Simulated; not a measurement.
A: AgCl (rock salt), a = 5.4475 Å, b = 5.4475 Å, c = 5.4475 Å, α = 90.00°, β = 90.00°, γ = 90.00°
B: hypothetical VN (zinc blende), a = b = c = 4.383 Å, α = β = γ = 90.00°
C: TlBr (rock salt), a = 6.5597 Å, b = 6.5597 Å, c = 6.5597 Å, α = 90.00°, β = 90.00°, γ = 90.00°

Scan: energy over volume and axial ratio (atoms clamped). All come from one method, each on a k mesh of its own. All were relaxed with their symmetry unable to fall. Spin-orbit coupling is left out. This structure of TlBr comes from the Materials Project and wasn't matched to a measured cell, so whether it has been observed is unchecked; the measured ambient cells at hand have space group No. 221. VN is run without spin polarisation. VN was placed on the zincblende prototype; in this space group it isn't among the measured cells at hand, so it is a hypothetical phase, unless it forms under other conditions; the measured ambient cells at hand have space group No. 225.

Problem. Rank these by shear modulus C′ = (C11 − C12)/2 (fitted) (highest first), as PBEsol (plane waves to 420 eV, PAW, scalar-relativistic) gives it.

Solution. B (60 GPa), C (21 GPa), A (15 GPa)

(A scan under strain: stresses follow from slopes of the energy per volume, elastic moduli from its curvatures.)
